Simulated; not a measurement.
A starting guess for LaN:

```yaml
crystal:
  lattice:
    - [0.00000, 2.83964, 2.83964]
    - [2.83964, 0.00000, 2.83964]
    - [2.83964, 2.83964, 0.00000]
  atoms:
    - { symbol: N, position: [0.25000, 0.25000, 0.25000] }
    - { symbol: La, position: [0.00000, 0.00000, 0.00000] }
```

Question: What pressure does r²SCAN (plane waves, PAW) find here?

Answer: -3.3 GPa.

Question: Cell and atoms are relaxed under the start's symmetry. What changes?

Answer: The volume shrinks by 3.9 % and the energy changes by -10 meV/atom; space group F-43m. Structure at the end of this first relaxation, on a coarse k-mesh:
```yaml
crystal:
  lattice:
    - [0.00000, 2.80209, 2.80209]
    - [2.80209, 0.00000, 2.80209]
    - [2.80209, 2.80209, 0.00000]
  atoms:
    - { symbol: N, position: [0.25000, 0.25000, 0.25000] }
    - { symbol: La, position: [0.00000, 0.00000, 0.00000] }
```

The start of the workflow was typed in or built on a structure type; neither database checked (COD, Materials Project) lists it. COD files the formula under space group No. 225. Its standing as an ambient phase is unchecked. Symmetry was held in the r²SCAN relaxation; whether a distortion lowers the energy is not shown. Spin–orbit coupling is left out wherever it is not named.

Potentials: the earlier of the program's two PAW sets. The files were generated under PBE; for other functionals the program regenerates the frozen cores, and for LDA and PBEsol the local potential too.
